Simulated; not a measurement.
LaF3:
```cif
data_F6La2
_chemical_formula_sum 'La2 F6'
_space_group_name_H-M_alt 'P63/mmc'
_space_group_IT_number 194
_space_group_name_Hall '-P 6c 2c'
_cell_length_a 4.12943
_cell_length_b 4.12943
_cell_length_c 7.28677
_cell_angle_alpha 90.000
_cell_angle_beta 90.000
_cell_angle_gamma 120.000
loop_
_atom_site_label
_atom_site_type_symbol
_atom_site_symmetry_multiplicity
_atom_site_Wyckoff_symbol
_atom_site_fract_x
_atom_site_fract_y
_atom_site_fract_z
_atom_site_occupancy
La1 La 2 c 0.33333 0.66667 0.25000 1
F1 F 4 f 0.66667 0.33333 0.07989 1
F2 F 2 b 0.00000 0.00000 0.25000 1
```

Relaxed with PBEsol.

Decompose the optical modes at the zone centre into irreducible representations, and say which are infrared and Raman allowed.

Point group 6/mmm: Γ_opt = A1g + 2A2u + 3B1g + B2u + E1g + 2E1u + 3E2g + E2u. Infrared: A2u, E1u. Raman: A1g, E1g, E2g.

Assign frequencies (DFPT, PBEsol in a plane-wave PAW code; without the LO–TO term).

E2g 65, A2u 132, B1g 136, E2u 138, E1u 144, A2u 230, E2g 234, B1g 234, B1g 253, E1g 254, E1u 361, E2g 365, A1g 390, B2u 447 cm⁻¹.

Subscripts of B labels follow the axes of the standard setting.

Space group P6_3/mmc. The first step of the workflow began from a Materials Project structure, measured or hypothetical; the Crystallography Open Database files this formula in space group No. 194, but the cells were not matched. Whether it is the stable phase at ambient conditions was not checked. The PBEsol relaxation kept the symmetry of its start. At this level the phase is dynamically unstable (imaginary phonons). Spin–orbit coupling is left out wherever it is not named.

Potentials: the later of the program's two PAW sets.
